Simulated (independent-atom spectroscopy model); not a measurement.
## CeSi₃Rh: photoelectron survey

Material: CeSi₃Rh, density 6.207 g/cm³ (from a DFT-relaxed cell). Simulated without chemical shifts from Dirac-Slater cross sections, dipole angular factors and TPP-2M paths; analyser transmission is flat. The TPP-2M gap parameter is set to 0, which shortens the paths if the solid is an insulator. Listed are full shells bound by more than 14 eV, with kinetic energy above 150 eV and area above 1 % of the strongest (a doublet is listed only if both partners pass the cuts on binding and kinetic energy, and then whole if its stronger partner passes 1 %); Auger lines and the 2s levels of N, O and F are left out, and shallow levels are bands in real solids.

Conditions: photon energy 1253.6 eV, 60° between source and analyser.

```tsv
binding energy (eV)	assignment	relative intensity
17.0	Ce 5p3/2	3.5
19.8	Ce 5p1/2	1.7
37.8	Ce 5s	1.8
47.3	Rh 4p3/2	8.5
50.5	Rh 4p1/2	4.3
81.4	Rh 4s	4.0
99.2	Si 2p3/2	13.8
99.8	Si 2p1/2	7.1
109.0	Ce 4d	52.2
149.7	Si 2s	21.3
206.5	Ce 4p3/2	19.3
223.2	Ce 4p1/2	9.0
291.0	Ce 4s	7.5
307.2	Rh 3d5/2	58.2
311.9	Rh 3d3/2	39.9
496.5	Rh 3p3/2	36.9
521.3	Rh 3p1/2	17.8
628.1	Rh 3s	12.0
883.8	Ce 3d5/2	100.0
902.4	Ce 3d3/2	66.2
```

**Question.** How do the shares of the listed intensity compare with the atomic fractions?

**Answer.** Ce: 53.8 % of the intensity, 20.0 % of the atoms; Rh: 37.5 % of the intensity, 20.0 % of the atoms; Si: 8.7 % of the intensity, 60.0 % of the atoms. Subshell cross sections and mean free paths differ from peak to peak.
